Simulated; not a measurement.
Cu₃PdN:
```cif
data_Cu3NPd
_chemical_formula_sum 'Cu3 Pd1 N1'
_space_group_name_H-M_alt 'Pm-3m'
_space_group_IT_number 221
_space_group_name_Hall '-P 4 2 3'
_cell_length_a 3.82001
_cell_length_b 3.82001
_cell_length_c 3.82001
_cell_angle_alpha 90.000
_cell_angle_beta 90.000
_cell_angle_gamma 90.000
loop_
_atom_site_label
_atom_site_type_symbol
_atom_site_symmetry_multiplicity
_atom_site_Wyckoff_symbol
_atom_site_fract_x
_atom_site_fract_y
_atom_site_fract_z
_atom_site_occupancy
Cu1 Cu 3 d 0.00000 0.00000 0.50000 1
Pd1 Pd 1 b 0.50000 0.50000 0.50000 1
N1 N 1 a 0.00000 0.00000 0.00000 1
```

A property workflow with the unnamed program at the PBEsol level (PAW), all on one shared machine, so costs are rough. They are CPU times relative to one bare SCF run on the 11×11×11 mesh, and much of their spread comes from the meshes listed.

```
step                                      k-mesh, cutoff  relative cost
--------------------------------------  ----------------  -------------
first relaxation (coarse mesh)             9×9×9, 420 eV     (withheld)
final relaxation                        11×11×11, 420 eV     (withheld)
SCF, bands and DOS                      11×11×11, 420 eV              4
SCF and bands with spin–orbit coupling     8×8×8, 420 eV             10
elastic tensor (finite strains)         22×22×22, 420 eV             90
phonons at Γ (DFPT)                     11×11×11, 420 eV     (withheld)
six volumes for the equation of state   11×11×11, 420 eV              6
```

Estimate the withheld costs.


- first relaxation (coarse mesh), relative cost: 3
- phonons at Γ (DFPT), relative cost: 30
- final relaxation, relative cost: 3

Two routes to the bulk modulus. The equation of state gives 192 GPa at cost 6; the elastic tensor gives K_Reuss = 191 GPa at cost 90, with the shear constants besides. The equation of state is cheaper, in part as the elastic run took a denser mesh. The moduli differ by 0.2 %.

The first step of the workflow began from a Materials Project structure, measured or hypothetical; the Crystallography Open Database copy checked does not list it. Whether it is the stable phase at ambient conditions was not checked. Symmetry was held in the PBEsol relaxation; of distortions, only those at the zone centre were tested. No spin polarisation was allowed. As this level gives no gap, shear constants depend on the k-mesh and smearing (Fermi–Dirac, 0.1 eV here). As this level gives no gap, phonon frequencies hold no LO–TO term and depend on the k-mesh and smearing (Fermi–Dirac, 0.1 eV here). Scalar-relativistic: spin–orbit coupling is off unless named, which matters more the heavier the elements.

Potentials: the earlier of the program's two PAW sets. The files were generated under PBE; for other functionals the program regenerates the frozen cores, and for LDA and PBEsol the local potential too.
